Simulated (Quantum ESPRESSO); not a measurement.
Field gradients of WO₃ from PBE PAW (JTH datasets; density from pw.x of a modified build of Quantum ESPRESSO, gradients reconstructed from it by a script). The input of pw.x:

```
&CONTROL
  calculation = 'scf'
  prefix = 'x'
  pseudo_dir = './pseudo'
  outdir = './out'
  tprnfor = .true.
/
&SYSTEM
  ibrav = 0
  nat = 4
  ntyp = 2
  ecutwfc = 45
  ecutrho = 180
  occupations = 'fixed'
  nbnd = 20
/
&ELECTRONS
  conv_thr = 1e-11
/
ATOMIC_SPECIES
W 183.840 W.GGA_PBE-JTH.UPF
O 15.999 O.GGA_PBE-JTH.UPF
CELL_PARAMETERS angstrom
    3.806200000000     0.000000000000     0.000000000000
    0.000000000000     3.806200000000     0.000000000000
    0.000000000000     0.000000000000     3.806200000000
ATOMIC_POSITIONS crystal
W      0.000000000000     0.000000000000     0.000000000000
O      0.000000000000     0.000000000000     0.500000000000
O      0.500000000000     0.000000000000     0.000000000000
O      0.000000000000     0.500000000000     0.000000000000
K_POINTS automatic
6 6 6 0 0 0
```
The cell comes from the Materials Project (a computed structure). It is WO3 in Pm-3m; whether this form has been observed was not checked. Stability against distortions was not tested. The run has no spin polarisation.

Vzz is the sum of three terms, each taken along its main axis: the smooth valence density, the ions (nucleus and frozen core) with the augmentation charges of all other spheres, and the all-electron minus smooth density in the atom's own sphere. The split hangs on the datasets.  Cores are frozen. Against all-electron runs on small test molecules, this scheme's |Vzz| missed by −2 to +6 % on O.

```csv
site,smooth valence density,ions and other spheres,own sphere,Vzz (a.u.)
"O (atoms 2, 3, 4)",-0.658,0.756,…,…
```

Q: Some entries are withheld; supply them.

A: 
- O (atoms 2, 3, 4), own sphere: 0.200
- O (atoms 2, 3, 4), Vzz (a.u.): 0.299
